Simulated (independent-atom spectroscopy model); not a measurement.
X-ray reflectivity of B₄C / ZnSe / SrTiO₃ / GaN

Calculated: specular X-ray reflectivity by Parratt recursion with Névot-Croce roughness and Henke factors; no beam divergence or background; θ is the grazing angle of incidence, not 2θ. Photon energy 8047.8 eV; layers from the top.

| layer | density (g/cm³) | thickness (nm) | roughness of its top (nm) |
| --- | --- | --- | --- |
| B₄C | 2.45 | 13.3 | 0.14 |
| ZnSe | 4.6 | 17.2 | 0.29 |
| SrTiO₃ | 5.07 | 5.84 | 0.34 |
| GaN | 6.15 | substrate | 0.12 |

(θ (°), log₁₀ R): (0.080, 0.00), (0.110, 0.00), (0.140, 0.00), (0.170, 0.00), (0.200, 0.00), (0.230, -0.01), (0.260, -0.05), (0.290, -0.26), (0.320, -0.52), (0.350, -0.86), (0.380, -1.16), (0.410, -1.69), (0.440, -1.85), (0.470, -2.10), (0.500, -2.79), (0.530, -3.21), (0.560, -3.68), (0.590, -3.41), (0.620, -2.57), (0.650, -2.40), (0.680, -2.63), (0.710, -3.11), (0.740, -2.95), (0.770, -2.78), (0.800, -3.00), (0.830, -3.87), (0.860, -4.05), (0.890, -3.52), (0.920, -3.71), (0.950, -3.92), (0.980, -3.44), (1.010, -3.25), (1.040, -3.34), (1.070, -3.64), (1.100, -3.90), (1.130, -4.10), (1.160, -4.67), (1.190, -5.05), (1.220, -4.38), (1.250, -4.31), (1.280, -4.28), (1.310, -3.93), (1.340, -3.73), (1.370, -3.81), (1.400, -4.24), (1.430, -4.82), (1.460, -4.46), (1.490, -4.47), (1.520, -5.29), (1.550, -5.03), (1.580, -4.31), (1.610, -4.21), (1.640, -4.43), (1.670, -4.65), (1.700, -4.43), (1.730, -4.35), (1.760, -4.58), (1.790, -5.19), (1.820, -5.62), (1.850, -5.43)

The reflectivity stays below one half from 0.32° on. Away from its ends the grid shows 9 minima deeper than 0.02 in log₁₀ R, and log₁₀ R is -5.4 at 1.85°.
